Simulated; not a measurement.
Problem. AlPt3N (anti-perovskite, Pm-3m) is relaxed with plane-wave PAW PBEsol. What lattice parameters of the conventional cell result?

Solution. a = 4.134 Å.

Problem. Is it a metal or does it have a gap at this level?

Solution. No gap at this level.

The start of the workflow was typed in or built on a structure type; neither database checked (COD, Materials Project) lists it. Whether it is the stable phase at ambient conditions was not checked. The cell was relaxed with PBEsol under the symmetry of its start. At this level the phase is dynamically unstable (imaginary phonons). The run is not spin-polarised. The volume moved by 18 % from the start of the relaxation. Its formation energy is positive at this level, so the cell may be metastable or incomplete. Spin–orbit coupling is left out wherever it is not named.

Potentials: the earlier of the program's two PAW sets. The files were generated under PBE; for other functionals the program regenerates the frozen cores, and for LDA and PBEsol the local potential too.
